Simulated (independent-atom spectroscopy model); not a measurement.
Calculated thin-foil intensities (RBEB ionisation, xraylib yields and rates) for an ideal detector. Only a fixed set of main lines is modelled (Kα, Kβ; from Sc Lℓ, Lη, Lα, Lβ1-4,6,15, Lγ1-3; from Gd Mα and Mβ, which are rough), and Siegbahn partners within 80 eV are merged at their weighted mean. Lines under 0.5 % are left out. Conditions: 300 keV beam, spectrum up to 20 keV.

**Question.** Every element of the compound shows at least one peak. Which elements are present, and in what ratio?

```tsv
energy (keV)	relative intensity
1.254	13.2
1.582	4.0
1.649	1.5
1.740	74.5
1.806	100.0
1.836	2.1
1.872	43.0
1.902	0.59
1.943	6.0
2.196	0.76
14.142	63.7
15.832	10.1
16.085	1.3
```

In this model the signal per atom, relative to the largest, is 0.727 for the peak at 1.254, 1.00 for the peak at 1.806, 0.819 for the peak at 1.740.

**Answer.** Sr₁₁Mg₂Si₁₀. Assignments: 1.254 Mg Kα1,2, 1.582 Sr Lℓ, 1.649 Sr Lη, 1.740 Si Kα1,2, 1.806 Sr Lα1,2, 1.836 Si Kβ1,3, 1.872 Sr Lβ1, 1.902 Sr Lβ6, 1.943 Sr Lβ3,4, 2.196 Sr Lγ2,3, 14.142 Sr Kα1,2, 15.832 Sr Kβ1,3, 16.085 Sr Kβ2. Intensity over signal per atom gives Mg 13.2/0.727 ≈ 18, Sr 100.0/1.00 ≈ 100, Si 74.5/0.819 ≈ 91, in the ratio 2 : 11 : 10.
